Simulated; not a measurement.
Structures of SnGe$_{2}$: which is lowest?

Plane-wave DFT with scalar-relativistic PAW potentials, cutoff 420 eV, Γ-centred meshes chosen by cell and gap, Gaussian smearing with energies taken to zero width. Every cell was relaxed (cell and atoms) in a run of its own, within the symmetry of its start. Functional: PBE.

Relaxed structures (starts from databases or built by putting these elements on another compound's sites):
A. P6/mmm, 3 atoms in the computed cell, a = 4.939 Å, c = 3.146 Å; sites (symmetry × multiplicity) Sn 6/mmm × 1, Ge -6m2 × 2; start: built
B. P-3m1, 3 atoms in the computed cell, a = 3.975 Å, c = 5.074 Å; sites (symmetry × multiplicity) Sn -3m. × 1, Ge 3m. × 2; start: built
C. Fm-3m, 3 atoms in the computed cell, a = 6.788 Å; sites (symmetry × multiplicity) Sn m-3m × 4, Ge -43m × 8; start: built
D. I4/mcm, 6 atoms in the computed cell, a = 5.877 Å, c = 8.078 Å; sites (symmetry × multiplicity) Sn 422 × 4, Ge m.2m × 8; start: built
E. Fddd, 6 atoms in the computed cell, a = 5.772 Å, b = 8.927 Å, c = 10.378 Å; sites (symmetry × multiplicity) Sn 222 × 8, Ge .2. × 16; start: built

Q: Rank them by energy. Could pressure change the order?

A:
| structure | group | E − E(lowest) (meV/atom) | V (Å³/atom) | gap on mesh (eV) |
| --- | --- | --- | --- | --- |
| B | P-3m1 | 0.0 | 23.14 | 0.00 |
| A | P6/mmm | 90 | 22.15 | 0.00 |
| D | I4/mcm | 95 | 23.25 | 0.00 |
| E | Fddd | 104 | 22.28 | 0.00 |
| C | Fm-3m | 204 | 26.07 | 0.00 |

B is lowest, 90 meV/atom under A. A is denser by 0.99 Å³/atom, so pressure favours it: ΔE/ΔV, with ΔE in eV and 1 eV/Å³ = 160.2 GPa, gives about 15 GPa for equal enthalpy if both cells were rigid, a rough figure since the two compress differently. Other structures may lie lower than all of these, and vibrations aren't counted.

Run times: 5 timed runs behind this (PBE cell relaxation; inputs of 3 to 6 atoms) took 16 s to 2.3 min of wall time each (median 50 s), on 1 to 2 threads of Arm Neoverse V1 or Arm Neoverse V2 (where recorded). Launch command of the longest: `dft run input.yaml --threads 1 --pin off --max-ram 2560MiB --backend cpu --events-out ev --progress --plain --runs-dir out`. Some hosts were shared with other jobs. The program was a development build.
